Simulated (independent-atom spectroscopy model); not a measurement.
## X-ray fluorescence of FeCo₃P₄O₁₆

Material: FeCo₃P₄O₁₆, density 3.622 g/cm³ (from a DFT-relaxed cell). Calculated with the Sherman equation for a thick sample under monochromatic light: primary fluorescence only, ideal detector. Only a fixed set of main lines is modelled (Kα, Kβ; from Sc Lℓ, Lη, Lα, Lβ1-4,6,15, Lγ1-3; from Gd Mα and Mβ, which are rough), and Siegbahn partners within 80 eV are merged at their weighted mean. Lines under 1 keV or 0.3 % are left out.

Conditions: 17.479 keV photons, incidence 30°, take-off 60° from the surface.

| energy (keV) | assignment | relative intensity | depth (μm) |
| --- | --- | --- | --- |
| 6.400 | Fe Kα1,2 | 22.9 | 24 |
| 6.925 | Co Kα1,2 | 100.0 | 28 |
| 7.058 | Fe Kβ1,3 | 3.7 | 29 |
| 7.649 | Co Kβ1,3 | 11.6 | 24 |

The depth is the 1/e sampling depth of each line in this geometry.

No peak is listed for P, O: its lines are not excited, lie outside the range or fall under the cut.
